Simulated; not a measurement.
# Data sheet: SiRu (DFT)

SiRu:
```cif
data_RuSi
_chemical_formula_sum 'Si1 Ru1'
_space_group_name_H-M_alt 'P 1'
_space_group_IT_number 1
_cell_length_a 2.90971
_cell_length_b 2.90971
_cell_length_c 2.90971
_cell_angle_alpha 90.000
_cell_angle_beta 90.000
_cell_angle_gamma 90.000
loop_
_space_group_symop_operation_xyz
  'x, y, z'
loop_
_atom_site_label
_atom_site_type_symbol
_atom_site_fract_x
_atom_site_fract_y
_atom_site_fract_z
_atom_site_occupancy
Si1 Si 0.50000 0.50000 0.50000 1
Ru1 Ru 0.00000 0.00000 0.00000 1
```

Space group Pm-3m (No. 221), CsCl type; conventional cell a = b = c = 2.9097 Å, α = β = γ = 90.00°.

Method: PBEsol (plane waves, PAW). Structure relaxed to zero pressure with the same functional. Other levels are named where they apply.

**Cell and energy**

Volume per atom: 12.32 Å³
Density: 8.71 g/cm³
Formation energy from the elements (no fitted shifts): -0.72 eV/atom

**Electronic structure**

- Electronic character: metallic (no gap)
- Density of states at the Fermi level: 0.11 states/eV per atom (mean over ±0.08 eV)
- Gap with spin–orbit coupling: none (metallic)

**Mechanics**

- Bulk modulus (Birch–Murnaghan fit): 277 GPa
- Pressure derivative B′: 4.7
- Elastic constants (relaxed ions, GPa): C11 = 538, C12 = 146, C44 = 86.0
- Mechanical stability: stable (all eigenvalues of C positive)
- Hill bulk and shear moduli: 277 and 120 GPa
- Young's modulus: 315 GPa
- Poisson's ratio: 0.31
- Debye temperature from the elastic constants: 536 K

**Phonons**

Highest zone-centre frequency: 241 cm^-1
Zone-centre stability: no imaginary mode at Γ

The workflow started from a Materials Project entry (that database holds measured and hypothetical structures alike); the Crystallography Open Database copy checked does not list it. Whether it is the stable phase at ambient conditions was not checked. Symmetry was held in the PBEsol relaxation. The run is not spin-polarised. As this level gives no gap, shear constants depend on the k-mesh and smearing (Fermi–Dirac, 0.1 eV here). As this level gives no gap, phonon frequencies hold no LO–TO term and depend on the k-mesh and smearing (Fermi–Dirac, 0.1 eV here). The references are the lowest solids computed at this level, not always the standard phases. Scalar-relativistic: spin–orbit coupling is off unless named, which matters more the heavier the elements.

Potentials: the earlier of the program's two PAW sets. The files were generated under PBE; for other functionals the program regenerates the frozen cores, and for LDA and PBEsol the local potential too.
